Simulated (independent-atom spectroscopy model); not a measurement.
X-ray fluorescence of ThIr₅

Material: ThIr₅, density 18.852 g/cm³ (from a cell in the Crystallography Open Database). Calculated with the Sherman equation for a thick sample under monochromatic light: primary fluorescence only, ideal detector. Only a fixed set of main lines is modelled (Kα, Kβ; from Sc Lℓ, Lη, Lα, Lβ1-4,6,15, Lγ1-3; from Gd Mα and Mβ, which are rough), and Siegbahn partners within 80 eV are merged at their weighted mean. Lines under 1 keV or 0.3 % are left out.

Input settings:

```yaml
task: "xrf"
elements: ["Th", "Ir"]
counts: [1, 5]
density: 18.852   # g/cm^3
photon_energy: 15.0   # keV
incidence_angle: 45   # deg
take_off_angle: 45   # deg
```

Conditions: 15 keV photons, incidence 45°, take-off 45° from the surface.

```tsv
energy (keV)	assignment	relative intensity	depth (μm)
1.979	Ir Mα1,2	3.2	0.28
2.052	Ir Mβ	1.2	0.26
8.041	Ir Lℓ	4.0	1.1
9.167	Ir Lα1,2	100.0	1.3
9.650	Ir Lη	1.6	1.4
10.510	Ir Lβ4	7.6	1.6
10.525	Ir Lβ6	1.4	1.6
10.708	Ir Lβ1	69.0	1.6
10.868	Ir Lβ3	9.5	1.6
10.919	Ir Lβ2,15	22.5	1.6
12.513	Ir Lγ1	11.4	1.4
12.841	Ir Lγ2	1.5	1.2
12.924	Ir Lγ3	1.9	1.2
```

The depth is the 1/e sampling depth of each line in this geometry.

No peak is listed for Th: its lines are not excited, lie outside the range or fall under the cut.
